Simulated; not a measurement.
Zn4Te3S in space group P-4m2 (No. 115; Pearson symbol tP8), the unnamed program at the PBEsol level (PAW). The conduction-band minimum lies at Γ, with 1 equivalent valley. Second derivatives d²E/dk² of the lowest band at one valley (eV·Å²), along Cartesian directions:

```tsv
direction	d²E/dk²
[100]	76.97
[010]	76.97
[001]	77.45
[110]	77.10
[101]	77.15
[011]	77.15
```

### Question
Find the principal effective masses, the density-of-states mass and the conductivity mass.

### Answer
Off-diagonal terms follow from H_xy = H[110] − (H_xx + H_yy)/2, and m*/mₑ = 7.620 eV·Å² over each eigenvalue: 0.098, 0.099, 0.099. One valley's DOS mass (m₁m₂m₃)^(1/3) = 0.099, conductivity mass 3/(Σ 1/mᵢ) = 0.099 mₑ.

### Question
What effective density of states Nc follows at 300 K for parabolic valleys?

### Answer
Nc = 2.509e19 × 1 × (0.099)^(3/2) ≈ 7.8e17 cm⁻³.

The start of the workflow was typed in or built on a structure type; neither database checked (COD, Materials Project) lists it. Whether it is the stable phase at ambient conditions was not checked. The PBEsol relaxation kept the symmetry of its start; its stability against distortions is not shown here. Spin–orbit coupling is left out wherever it is not named.

Potentials: the earlier of the program's two PAW sets. The files were generated under PBE; for other functionals the program regenerates the frozen cores, and for LDA and PBEsol the local potential too.

Edges and masses are those of Kohn–Sham bands, whose gap is no quasiparticle gap.
